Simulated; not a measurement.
The relaxed structure here is a generated cell of C: the first start was made by placing the elements on the sites of a structure type, and the end was not matched to a known phase here, so it may be hypothetical. Known forms of C include space group No. 194, 227.

One stationary structure of C. Space group P4/mmm (No. 123). The numbers are results of PBEsol (plane waves to 420 eV, PAW, scalar-relativistic), not measurements.

```xyz
1
Lattice="1.6829 0.0000 0.0000 0.0000 1.6829 0.0000 0.0000 0.0000 1.9885" Properties=species:S:1:pos:R:3 pbc="T T T"
C      0.0000     0.0000     0.0000
```

For C, the volume per atom is 5.63 Å³ and the density comes out as 3.54 g/cm³. The band gap is zero (metallic). The density of states at the Fermi level is about 0.21 states/eV/atom (0.05 eV Fermi–Dirac broadening, 27×27×23 k-mesh) and the shortest distances is C–C 1.68 Å. The k-mesh is 27×27×23.

No spin polarisation in the result.

The run could not lose the symmetry of its start: the end is stationary, and may be a saddle point rather than a minimum.

It was reached from a disturbed copy of a Fm-3m (No. 225) cell (fcc (Cu type)), against which it lies -1.90 eV/atom.
